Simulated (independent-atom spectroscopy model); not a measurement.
X-ray reflectivity of In₂O₃ / Al₂O₃

Calculated: specular X-ray reflectivity by Parratt recursion with Névot-Croce roughness and Henke factors; no beam divergence or background; θ is the grazing angle of incidence, not 2θ. Photon energy 17479.3 eV; layers from the top.

```csv
layer,density (g/cm³),thickness (nm),roughness of its top (nm)
In₂O₃,7,1.6,0.53
Al₂O₃,3.95,substrate,0.53
```

(θ (°), log₁₀ R): (0.100, -0.01), (0.150, -0.84), (0.200, -1.54), (0.250, -1.94), (0.300, -2.24), (0.350, -2.49), (0.400, -2.72), (0.450, -2.94), (0.500, -3.14), (0.550, -3.35), (0.600, -3.55), (0.650, -3.76), (0.700, -3.98), (0.750, -4.20), (0.800, -4.43), (0.850, -4.67), (0.900, -4.92), (0.950, -5.18), (1.000, -5.46), (1.050, -5.75), (1.100, -6.04), (1.150, -6.34), (1.200, -6.64), (1.250, -6.91), (1.300, -7.14), (1.350, -7.32), (1.400, -7.47), (1.450, -7.61), (1.500, -7.75), (1.550, -7.90), (1.600, -8.07), (1.650, -8.25), (1.700, -8.44), (1.750, -8.65), (1.800, -8.87)

The reflectivity stays below one half from 0.15° on. Away from its ends the grid shows no minima deeper than 0.02 in log₁₀ R, and log₁₀ R is -8.9 at 1.8°.
